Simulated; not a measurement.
According to PBE in a plane-wave PAW code, YAs in the rock salt structure (Fm-3m) relaxes to a = 5.825 Å. Y has 6 nearest neighbours from 2.91 Å (octahedral); As has 6 nearest neighbours from 2.91 Å (octahedral). Against the elements it lies at -1.57 eV/atom, with no fitted shifts.

Electronic character: metallic (no gap).

The bulk modulus is 75.9 GPa.

The workflow started from an entry of the Crystallography Open Database (COD). Its standing as an ambient phase is unchecked. The PBE relaxation kept the symmetry of its start; whether a distortion lowers the energy is not shown. The run is not spin-polarised. The references are the lowest solids computed at this level, not always the standard phases. Spin–orbit coupling is left out wherever it is not named.

Potentials: the later of the program's two PAW sets.
